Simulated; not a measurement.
**LiTaGeO5, a strained cell with displaced atoms**

```
CELL_PARAMETERS angstrom
3.85877 4.10756 0.02743
3.85281 -4.10200 -0.02674
3.76253 -0.04081 -6.58297
ATOMIC_POSITIONS crystal
Ge 0.37700 0.62918 0.74437
Ge 0.64887 0.34579 0.24341
O 0.69825 0.72702 0.65757
O 0.28109 0.28989 0.84562
O 0.27682 0.32065 0.35569
O 0.69993 0.70138 0.13780
O 0.20406 0.75338 0.94966
O 0.24340 0.74633 0.57810
O 0.75224 0.22942 0.07061
O 0.75571 0.22966 0.43266
O 0.07500 0.93785 0.25922
O 0.94682 0.08379 0.72928
Li 0.27654 0.68883 0.25716
Li 0.69939 0.31357 0.74627
Ta 0.98495 0.98280 0.01897
Ta 0.99542 0.98611 0.51555
```

Method: PBE, no spin polarisation; PAW, plane waves to 420 eV, 4×4×3 (shifted by 0.5, 0.5, 0.5 steps) mesh, fermi-dirac occupations (width 0.1 eV), atoms fixed.

Q: Give the Bader charges.

A: Bader charges in e: Li +0.91, Ta +2.97, Ge +2.38 to +2.41, O -1.28 to -1.21. In the mean Ta gives up most and O takes most.

Q: What is the formation energy?

A: -2.17 eV an atom against the elements' usual phases (free molecules for gases, crystals otherwise, with no correction for O₂ or N₂), so it is bound against them; other compounds may still compete. Relaxing would lower it.

Q: Which orbitals make up the band edges?

A: Within 0.7 eV of the edges, the states project mainly on O p (96 %) below the gap and on Ta d (65 %) and O p (18 %) above it.

Q: Describe some of the short contacts.

A: Ge–O at 1.62 Å: least valence density 1.43 e/Å³ and ELF 0.50 there. O–Ta at 1.83 Å: least valence density 1.28 e/Å³ and ELF 0.28 there. O–Li at 1.86 Å: least valence density 0.25 e/Å³ and ELF 0.06 there, a closed-shell (ionic or weak) contact. These are pseudo-fields; inside the PAW spheres they differ from the all-electron ones.

Q: Where is the largest force?

A: The largest is on Ge2: 6.66 eV/Å, components (0.16, -6.02, -2.85). It makes 145° with the line to a nearest neighbour, O9 at 1.62 Å, pointing away from it.

Q: What is the band gap?

A: The gap on the k mesh is 3.49 eV; the mesh may miss the band edges, so the true gap of this level can be smaller.

Q: What does the stress say?

A: The pressure is 4.8 GPa (compression positive), so with the atoms held at these fractions the cell would first expand; the forces are large, so a full relaxation may end otherwise. The principal stresses 1.4, 3.7, 9.4 GPa differ, so its shape would change too.

Origin: a strained cell with displaced atoms, so it need not be a known compound. Caveats: an odd or shifted mesh can miss the band edges, so this level's true gap may be smaller; atoms or cell far from equilibrium.

Time and hardware: the run behind this (16 atoms in its input) took 3.4 min on 2 threads (processor not recorded). The program was a development build.
